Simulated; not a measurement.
Frozen-phonon scan for PbS (rock salt)

PbS (rock salt)

```
CELL_PARAMETERS angstrom
      0.00000     6.00905     6.00905
      3.00453     0.00000     3.00453
      3.00453     3.00453     0.00000
ATOMIC_POSITIONS crystal
  Pb 0.00000 0.00000 0.00000
  Pb 0.50000 0.00000 0.00000
  S  0.25000 0.50000 0.50000
  S  0.75000 0.50000 0.50000
```

A phonon eigenvector at L = (0.5, 0.0, 0.0) is frozen into this cell: atom i moves by Q times the vector below, so Q is the largest atomic displacement, in Å. The cell is held. (q is in reciprocal vectors of the primitive cell; the cell shown is doubled to hold the pattern.)

```tsv
atom	x	y	z
S3	0.577	-0.577	-0.577
S4	-0.577	0.577	0.577
```

Atoms not listed stay in place.

All values below come from PBE (plane waves to 420 eV, PAW, scalar-relativistic). k mesh 5×10×10 (Γ-centred), Fermi-Dirac smearing 0.05 eV. The energy includes the smearing's −TS. Stress and pressure are positive under compression. PbS was relaxed with its symmetry unable to fall. Spin-orbit coupling is left out, though Pb is heavy. The relaxation of PbS began in Pnma and ended in this group. The zero of ΔE is the undisplaced structure.

```
Q (Å)   ΔE (eV/cell)  −dE/dQ from forces (eV/Å)  P (GPa)
------  ------------  -------------------------  -------
-0.180        0.1932                      2.132     0.48
-0.150        0.1344                      1.784     0.33
-0.120        0.0862                      1.432     0.21
-0.090        0.0485                      1.077     0.12
-0.060        0.0216                      0.719     0.05
-0.030        0.0054                      0.360     0.01
0.000         0.0000                      0.000     0.00
0.030         0.0054                     -0.360     0.01
0.060         0.0216                     -0.719     0.05
0.090         0.0485                     -1.077     0.12
0.120         0.0862                     -1.432     0.21
0.150         0.1344                     -1.784     0.33
0.180         0.1932                     -2.132     0.48
```

Derived quantities:

Energy at Q = 0.180 Å: 193.2 meV/cell
Space group of the distorted cell: R-3m (No. 166), lowered from Fm-3m
Symmetry of the curve: even: the same for both signs
Shape of the curve: a single well with its minimum at or next to zero displacement
Harmonic wavenumber from the curvature (finite differences): 226 cm⁻¹
Wavenumber by perturbation theory (DFPT, primitive cell, on the equivalent 10×10×10 k mesh): 226 cm⁻¹

(For displaced atoms, the force is minus the slope of the energy, and its curvature is a force constant, which sets phonon frequencies.)
